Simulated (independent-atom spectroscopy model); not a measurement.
## LaIr₂: photoelectron survey

Material: LaIr₂, density 15.311 g/cm³ (from a cell in the Crystallography Open Database). Simulated without chemical shifts from Dirac-Slater cross sections, dipole angular factors and TPP-2M paths; analyser transmission is flat. The TPP-2M gap parameter is set to 0, which shortens the paths if the solid is an insulator. Listed are full shells bound by more than 14 eV, with kinetic energy above 150 eV and area above 1 % of the strongest (a doublet is listed only if both partners pass the cuts on binding and kinetic energy, and then whole if its stronger partner passes 1 %); Auger lines and the 2s levels of N, O and F are left out, and shallow levels are bands in real solids.

Conditions: photon energy 1486.7 eV, 60° between source and analyser.

Peaks as binding energy (eV) (assignment, relative intensity): 16.8 (La 5p3/2, 2.5), 19.3 (La 5p1/2, 1.3), 34.3 (La 5s, 1.3), 48.0 (Ir 5p3/2, 10.7), 60.8 (Ir 4f7/2, 79.9), 63.0 (Ir 5p1/2, 4.6), 63.8 (Ir 4f5/2, 62.8), 95.2 (Ir 5s, 4.7), 102.5 (La 4d5/2, 19.8), 105.3 (La 4d3/2, 13.7), 196.0 (La 4p3/2, 14.5), 205.8 (La 4p1/2, 7.0), 274.7 (La 4s, 5.8), 296.3 (Ir 4d5/2, 100.0), 311.9 (Ir 4d3/2, 67.8), 495.8 (Ir 4p3/2, 46.0), 577.8 (Ir 4p1/2, 16.4), 691.1 (Ir 4s, 13.7), 836.0 (La 3d5/2, 81.2), 853.0 (La 3d3/2, 55.1), 1128.0 (La 3p3/2, 25.2), 1209.0 (La 3p1/2, 9.8).
